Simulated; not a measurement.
hypothetical WSi₂ (space group Fddd)

```cif
data_Si4W2
_chemical_formula_sum 'Si4 W2'
_space_group_name_H-M_alt 'P 1'
_space_group_IT_number 1
_cell_length_a 5.99355
_cell_length_b 5.03972
_cell_length_c 4.58939
_cell_angle_alpha 76.831
_cell_angle_beta 54.959
_cell_angle_gamma 48.209
loop_
_space_group_symop_operation_xyz
  'x, y, z'
loop_
_atom_site_label
_atom_site_type_symbol
_atom_site_fract_x
_atom_site_fract_y
_atom_site_fract_z
_atom_site_occupancy
Si1 Si 0.66352 0.33648 0.66352 1
Si2 Si 0.33648 0.66352 0.33648 1
Si3 Si 0.58648 0.91352 0.58648 1
Si4 Si 0.91352 0.58648 0.91352 1
W1 W 0.00000 0.00000 0.00000 1
W2 W 0.25000 0.25000 0.25000 1
```

Equation-of-state scan: isotropic scaling of the cell above, V₀ being its volume. The atoms relax within the cell's symmetry.

These are PBE (plane waves to 420 eV, PAW, scalar-relativistic) values and carry that method's errors. k mesh 13×13×13 (Γ-centred), Fermi-Dirac smearing 0.05 eV. The energy includes the smearing's −TS. Stress and pressure are positive under compression. Spin-orbit coupling is left out, though W is heavy. WSi2 is run without spin polarisation. WSi2 was placed on the given prototype; in this space group it isn't among the measured cells at hand, so it is a hypothetical phase, unless it forms under other conditions; the measured ambient cells at hand have space group No. 139. WSi2 was relaxed with its symmetry unable to fall. ΔE is measured from the relaxed starting cell.

Question: What ΔE (meV/atom) and P (GPa) does the calculation give at V/V₀ = 0.917, 0.950, 0.983, 1.017, 1.067, 1.083?

Answer: 
```json
[
 {"V/V₀": "0.917", "ΔE (meV/atom)": "75", "P (GPa)": "22.9"},
 {"V/V₀": "0.950", "ΔE (meV/atom)": "25", "P (GPa)": "12.5"},
 {"V/V₀": "0.983", "ΔE (meV/atom)": "3", "P (GPa)": "3.8"},
 {"V/V₀": "1.017", "ΔE (meV/atom)": "2", "P (GPa)": "-3.5"},
 {"V/V₀": "1.067", "ΔE (meV/atom)": "36", "P (GPa)": "-12.1"},
 {"V/V₀": "1.083", "ΔE (meV/atom)": "55", "P (GPa)": "-14.5"}
]
```

(A scan under strain: stresses follow from slopes of the energy per volume, elastic moduli from its curvatures.)
